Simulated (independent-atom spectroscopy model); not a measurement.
**X-ray reflectivity of TiO₂ / ZnO / La / PbS / SrTiO₃**

Calculated: specular X-ray reflectivity by Parratt recursion with Névot-Croce roughness and Henke factors; no beam divergence or background; θ is the grazing angle of incidence, not 2θ. Photon energy 8047.8 eV; layers from the top.

| layer | density (g/cm³) | thickness (nm) | roughness of its top (nm) |
| --- | --- | --- | --- |
| TiO₂ | 4.12 | 14.9 | 0.28 |
| ZnO | 5.05 | 7.54 | 0.63 |
| La | 5.54 | 16.5 | 0.94 |
| PbS | 6.83 | 56.1 | 0.42 |
| SrTiO₃ | 5.12 | substrate | 0.14 |

(θ (°), log₁₀ R): (0.060, -0.01), (0.070, -0.01), (0.080, -0.01), (0.090, -0.01), (0.100, -0.02), (0.110, -0.02), (0.120, -0.02), (0.130, -0.02), (0.140, -0.02), (0.150, -0.03), (0.160, -0.03), (0.170, -0.03), (0.180, -0.03), (0.190, -0.04), (0.200, -0.04), (0.210, -0.05), (0.220, -0.05), (0.230, -0.06), (0.240, -0.06), (0.250, -0.07), (0.260, -0.08), (0.270, -0.10), (0.280, -0.13), (0.290, -0.18), (0.300, -0.28), (0.310, -0.53), (0.320, -1.02), (0.330, -1.48), (0.340, -1.81), (0.350, -1.30), (0.360, -1.01), (0.370, -0.94), (0.380, -0.98), (0.390, -1.09), (0.400, -1.28), (0.410, -1.43), (0.420, -1.55), (0.430, -1.64), (0.440, -1.63), (0.450, -1.70), (0.460, -1.86), (0.470, -2.00), (0.480, -2.15), (0.490, -2.35), (0.500, -2.28), (0.510, -2.09), (0.520, -2.04), (0.530, -2.03), (0.540, -2.00), (0.550, -2.03)

The reflectivity stays below one half from 0.31° on. Away from its ends the grid shows 2 minima deeper than 0.02 in log₁₀ R, and log₁₀ R is -2.0 at 0.55°.
